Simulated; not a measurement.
Data:

BaF$_{2}$:
```yaml
crystal:
  lattice:
    - [4.39079, 0.00000, 0.00000]
    - [-2.19539, 3.80253, 0.00000]
    - [0.00000, 0.00000, 6.18146]
  atoms:
    - { symbol: Ba, position: [0.33333, 0.66667, 0.25000] }
    - { symbol: Ba, position: [0.66667, 0.33333, 0.75000] }
    - { symbol: F, position: [0.00000, 0.00000, 0.50000] }
    - { symbol: F, position: [0.00000, 0.00000, 0.00000] }
    - { symbol: F, position: [0.66667, 0.33333, 0.25000] }
    - { symbol: F, position: [0.33333, 0.66667, 0.75000] }
```

This is the HSE06-relaxed structure.

Problem. All from the unnamed program at the HSE06 level (PAW), unless another level is named. Predict the smallest direct gap on the standard path.

Solution. 8.21 eV.

Problem. What about the band gap?

Solution. 8.18 eV (indirect).

Problem. What about the conduction-band minimum?

Solution. at K (2 equivalent valleys).

Space group P6_3/mmc. The workflow started from a Materials Project entry (that database holds measured and hypothetical structures alike); the Crystallography Open Database copy checked does not list it. It is not the phase usual at ambient conditions (space group No. 225). The cell was relaxed with HSE06 under the symmetry of its start; whether a distortion lowers the energy is not shown. The hybrid was solved on a coarse mesh, the path and, where they were found, the r²SCAN edge points; its band edges are the extreme levels among these. Scalar-relativistic: spin–orbit coupling is off unless named, which matters more the heavier the elements.

Potentials: the later of the program's two PAW sets.
